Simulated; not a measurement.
KMgF3:
```yaml
crystal:
  lattice:
    - [4.05424, 0.00000, 0.00000]
    - [0.00000, 4.05424, 0.00000]
    - [0.00000, 0.00000, 4.05424]
  atoms:
    - { symbol: K, position: [0.50000, 0.50000, 0.50000] }
    - { symbol: Mg, position: [0.00000, 0.00000, 0.00000] }
    - { symbol: F, position: [0.50000, 0.00000, 0.00000] }
    - { symbol: F, position: [0.00000, 0.50000, 0.00000] }
    - { symbol: F, position: [0.00000, 0.00000, 0.50000] }
```

Relaxed with PBE.

Question: Give charges and volumes of the independent atoms from Bader basins, plane-wave PAW PBE.

Answer: 

```
atom  Bader charge (e)  Bader volume (Å³)
----  ----------------  -----------------
K1               +0.88               17.7
Mg2              +1.77                4.7
F3               -0.88               14.8
```

Space group Pm-3m (cubic perovskite). The PBE relaxation kept the symmetry of its start; phonons on a q-mesh show no instability.

Potentials: the later of the program's two PAW sets.
